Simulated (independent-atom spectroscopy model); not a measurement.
**Sm₂Ga₉Co₃: electron backscattering and penetration**

Material: Sm₂Ga₉Co₃, density 8.094 g/cm³ (from a DFT-relaxed cell). Monte Carlo simulation with 6000 electron tracks, free-atom Dirac elastic cross sections and the Joy-Luo stopping power; no straggling, secondaries or channelling.

Beam tilt 60° from the normal.

| beam (keV) | backscatter coefficient | mean exit energy / beam energy | depth holding 99 % of tracks (nm) | median deposition depth (nm) | radius holding 90 % of exits (nm) |
| --- | --- | --- | --- | --- | --- |
| 20 | 0.54 | 0.79 | 1000 | 270 | 630 |
| 25 | 0.55 | 0.80 | 1500 | 400 | 900 |
| 30 | 0.54 | 0.80 | 2100 | 560 | 1200 |

Run: 1.5 s of CPU time on 1 thread of Intel(R) Xeon(R) Processor @ 2.60GHz (shared host), peak memory 0.87 GiB.
